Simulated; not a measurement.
Input and command of a calculation (plane waves; scalar-relativistic PAW potentials unless the input names others):

```yaml
crystal:
  lattice:
    - [5.3110300495, 0.0, 0.0]
    - [0.0, 5.3110300495, 0.0]
    - [0.0, 0.0, 5.3110300495]
  atoms:
    - { symbol: Ge, position: [0.5, 0.0, 0.0] }
    - { symbol: Ge, position: [0.0, 0.5, 0.0] }
    - { symbol: Ge, position: [0.0, 0.0, 0.5] }
    - { symbol: Br, position: [0.0, 0.0, 0.0] }
basis:
  ecutwfc: 420
kpoints:
  mp_grid: { grid: [10, 10, 10] }
  KSPACING: 60
hamiltonian:
  xc: pbe
scf:
  occupations: { method: gaussian, width: 0.1 }
  max_iter: 100
output:
  forces: true
  eigenvalues: true
  stress: true
```

```bash
dft run input.yaml --threads 1 --pin off --max-ram 2560MiB --backend cpu --events-out ev --progress --plain --runs-dir out
```

Question: What is wrong with this input?

Answer: The program refuses it, because of a keyword of another program (kpoints.KSPACING: not typed → 60). Without that key it is accepted.

Abridged log:
```
Error: YAML parse error: error: line 15 column 3: unknown field `KSPACING`, expected one of mp_grid, list, band_path, initial_grid, further_shifts
  --> <input>:15:3
   |
13 | kpoints:
14 |   mp_grid: { grid: [10, 10, 10] }
15 |   KSPACING: 60
   |   ^ unknown field `KSPACING`, expected one of mp_grid, list, band_path, initial_grid, further_shifts
16 | hamiltonian:
17 |   xc: pbe
   |
```